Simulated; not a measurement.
HfN₄Si₂:
```
CELL_PARAMETERS angstrom
      3.04537     0.00000     0.00000
     -1.52269     2.63737     0.00000
      0.00000     0.00000    40.00000
ATOMIC_POSITIONS crystal
  N  0.33333 0.66667 0.41364
  Si 0.66667 0.33333 0.42559
  N  0.66667 0.33333 0.46937
  Hf 0.00000 0.00000 0.50000
  N  0.33333 0.66667 0.53063
  Si 0.33333 0.66667 0.57441
  N  0.66667 0.33333 0.58636
```
The layer is periodic in x and y and isolated along z.

Relaxed with PBE.

Task: Tabulate the total density of states from the unnamed program at the PBE level (PAW).

Result: States/eV per cell of 7 atoms, means over 0.25 eV bins, energy of the bin centre from the valence-band maximum.

| E (eV) | total |
|---|---|
| -7.90 | 3.03 |
| -7.65 | 1.85 |
| -7.40 | 1.17 |
| -7.15 | 1.15 |
| -6.90 | 1.36 |
| -6.65 | 2.27 |
| -6.40 | 0.85 |
| -6.15 | 0.96 |
| -5.90 | 1.82 |
| -5.65 | 2.77 |
| -5.40 | 2.16 |
| -5.15 | 1.70 |
| -4.90 | 2.99 |
| -4.65 | 4.43 |
| -4.40 | 6.16 |
| -4.15 | 4.13 |
| -3.90 | 5.59 |
| -3.65 | 3.71 |
| -3.40 | 3.65 |
| -3.15 | 2.66 |
| -2.90 | 1.68 |
| -2.65 | 2.17 |
| -2.40 | 3.58 |
| -2.15 | 3.91 |
| -1.90 | 3.26 |
| -1.65 | 2.92 |
| -1.40 | 4.32 |
| -1.15 | 7.16 |
| -0.90 | 4.54 |
| -0.65 | 3.74 |
| -0.40 | 0.61 |
| -0.15 | 0.48 |
| 0.10 | 0.02 |
| 0.35 | 0.00 |
| 0.60 | 0.00 |
| 0.85 | 0.00 |
| 1.10 | 0.16 |
| 1.35 | 0.54 |
| 1.60 | 0.60 |
| 1.85 | 0.64 |
| 2.10 | 0.70 |
| 2.35 | 0.75 |
| 2.60 | 0.82 |
| 2.85 | 0.98 |
| 3.10 | 1.54 |
| 3.35 | 0.70 |
| 3.60 | 1.87 |
| 3.85 | 1.63 |
| 4.10 | 2.50 |
| 4.35 | 3.28 |
| 4.60 | 2.35 |
| 4.85 | 2.88 |
| 5.10 | 2.70 |
| 5.35 | 2.43 |
| 5.60 | 2.41 |
| 5.85 | 2.30 |

Space group P-3m1 (MA2Z4 (octahedral core, outer Z over the far inner Z)-type). The layer was typed in or built on a layer type; whether it exists free-standing was not checked. Symmetry was held in the PBE relaxation; its stability against distortions is not shown here. No spin polarisation was allowed. Spin–orbit coupling is left out wherever it is not named.

Potentials: the later of the program's two PAW sets.
